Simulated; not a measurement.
Starting cell, C (space group P6/mmm):

```
CELL_PARAMETERS angstrom
      2.44451     0.00000     0.00000
     -1.22225     2.11701     0.00000
      0.00000     0.00000    40.17052
ATOMIC_POSITIONS crystal
  C  0.66667 0.33333 0.00000
  C  0.66667 0.33333 0.50000
  C  0.33333 0.66667 0.00000
  C  0.33333 0.66667 0.50000
```

The atoms are displaced by Q × the pattern below (from a DFPT mode at A = (0.0, 0.0, 0.5), largest move 1; Q in Å), at fixed cell. (q is in reciprocal vectors of the primitive cell; the cell shown is doubled to hold the pattern.)

| atom | x | y | z |
|---|---|---|---|
| C1 | 0.000 | 0.000 | 1.000 |
| C2 | 0.000 | 0.000 | -1.000 |
| C3 | 0.000 | 0.000 | -1.000 |
| C4 | 0.000 | 0.000 | 1.000 |

Computed with LDA (plane waves to 420 eV, PAW, scalar-relativistic). k mesh 15×15×1 (Γ-centred), Fermi-Dirac smearing 0.05 eV. E stands for the smeared free energy. Stress and pressure are positive under compression. With partly filled bands, energies and forces of such displacements shift with the k mesh and the smearing. C was relaxed with its symmetry unable to fall. The PAW data are the program's earlier set. The structure is graphene: flat single sheets of carbon 20.1 Å apart, with vacuum between them. The pressure is averaged over the whole cell, vacuum included, so its size depends on this spacing. The zero of ΔE is the undisplaced structure.

```csv
Q (Å),ΔE (eV/cell),P (GPa),−dE/dQ from forces (eV/Å)
-0.280,5.659,-2.5,40.298
-0.233,3.926,-1.9,33.819
-0.187,2.507,-1.4,27.018
-0.140,1.405,-0.8,20.174
-0.093,0.623,-0.4,13.380
-0.047,0.155,-0.1,6.664
0.000,0.000,0.0,0.000
0.047,0.155,-0.1,-6.664
0.093,0.623,-0.4,-13.380
0.140,1.405,-0.8,-20.174
0.187,2.507,-1.4,-27.018
0.233,3.926,-1.9,-33.819
0.280,5.659,-2.5,-40.298
```

Read from the data:

| Item | Result |
|---|---|
| Energy at Q = 0.280 Å | 5659 meV/cell |
| Space group of the distorted cell | P6_3/mmc (No. 194), lowered from P6/mmm |
| Symmetry of the curve | even: the same for both signs |
| Shape of the curve | a single well with its minimum at or next to zero displacement |
| Harmonic wavenumber from the curvature (finite differences) | 898 cm⁻¹ |
| Wavenumber by perturbation theory (DFPT, on another k mesh) | 899 cm⁻¹ |

(For displaced atoms, the force is minus the slope of the energy, and its curvature is a force constant, which sets phonon frequencies.)
